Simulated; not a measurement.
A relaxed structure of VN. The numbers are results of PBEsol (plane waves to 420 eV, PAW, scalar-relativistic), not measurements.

```
CELL_PARAMETERS angstrom
      2.71045     0.00000     0.00000
     -1.35523     2.34732     0.00000
      0.00000     0.00000     2.62116
ATOMIC_POSITIONS crystal
  V  0.00000 0.00000 0.00000
  N  0.66667 0.33333 0.50000
```

### Question
Find the space group and the Wyckoff positions (tolerance 0.01 Å).

### Answer
Space group P-6m2 (No. 187); a = b = 2.7105 Å, c = 2.6212 Å, α = β = 90.00°, γ = 120.00°

```csv
atom,site,symmetry,x,y,z
V,1a,-6m2,0.0000,0.0000,0.0000
N,1f,-6m2,0.6667,0.3333,0.5000
```

This is the AFLOW prototype AB_hP2_187_d_a (B_h, as in WC).

### Question
Give the shortest distances between elements (the closest pairs, up to four, under 3.6 Å).

### Answer
N–V 2.04 Å; V–V 2.62 Å; N–N 2.62 Å.

```yaml
volume_per_atom: 8.34 Å³
band_gap: zero (metallic)
Density of states at the Fermi level: about 0.15 states/eV/atom (0.05 eV Fermi–Dirac broadening, 20×20×18 k-mesh)
magnetic_moment: zero (the starting moments vanished)
```

No spin polarisation in the result: the starting moments vanished.

The run could not lose the symmetry of its start; a randomly shaken copy of 4 atoms returns to this structure.

All atoms sit on sites fixed by symmetry, so only the cell could relax.

The first start was generated by placing the elements on the sites of a structure type. Materials Project lists a structure of VN in the same space group, P-6m2 (No. 187); the sites were not compared with it, nor with measured phases. Known forms of VN include space group No. 225.
